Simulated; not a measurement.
NbP (NbAs type, space group I4_1md)

```
NbP
1.0
   -1.67354     1.67354     5.71338
    1.67354    -1.67354     5.71338
    1.67354     1.67354    -5.71338
Nb P
2 2
Direct
  0.99928   0.99928   0.00000
  0.74928   0.24928   0.50000
  0.41672   0.41672   0.00000
  0.16672   0.66672   0.50000
```

The slice is a (001) plane (indices of the conventional cell) through the point (0.167, 0.667, 0.500) (fractional), spanned by u = [101] and v = [011] in vectors of this cell: u (3.35 Å) and v (3.35 Å, at 90° to u). It covers one period; positions are fractions (u, v).

Level of theory: PBE (plane waves to 420 eV, PAW, scalar-relativistic). k mesh 19×19×19. Near the nuclei the fields are pseudised (PAW); where an atom keeps semicore shells as valence, they peak there. At this level the bands of NbP touch or barely overlap. NbP is run without spin polarisation. NbP was placed on the NbAs prototype, the structure it is known to take. NbP was relaxed with its symmetry unable to fall.

Q: Sketch the electron localisation function (ELF) on this plane as a map.

A: 
```
|xxxxx7999875311135789997xxxx|
|xxxx489998642111246899984xxx|
|xxx37999986421012468999973xx|
|xx4789998753100013578999874x|
|6789999986421000124689999987|
|9999999875310000013578999999|
|9999998753200000002357899999|
|9999887532100000001235788999|
|8887765321000000000123567788|
|6666543210001111100012345666|
|5544322100012222210001223445|
|3332211000122333221000112233|
|2221100000123343321000001122|
|1111100000123444321000001111|
|2221100000123344321000001122|
|3332211000122333221000112233|
|5544322100012222210001223445|
|6666543210001111100012345666|
|8887765321000000000123567788|
|9999887532100000001235788999|
|9999998753200000002357899999|
|9999999875310000013578999999|
|6789999986421000124689999987|
|xx4789998753100013578999874x|
|xxx37999986421012468999973xx|
|xxxx489998642111246899984xxx|
|xxxxx7999875311135789997xxxx|
|xxxxx6999875311135789996xxxx|
```
Scale: ten equal steps from 0.12 (start of '0') to 0.81 (end of '9'), in the order '0123456789'. Values: electron localisation function (ELF). The map has 28 points along u (one character each, u = 0 at the left) and 28 along v (v = 0 in the bottom row). Points within 0.5 Å of a nucleus are blanked (x), as the pseudised field means little there.
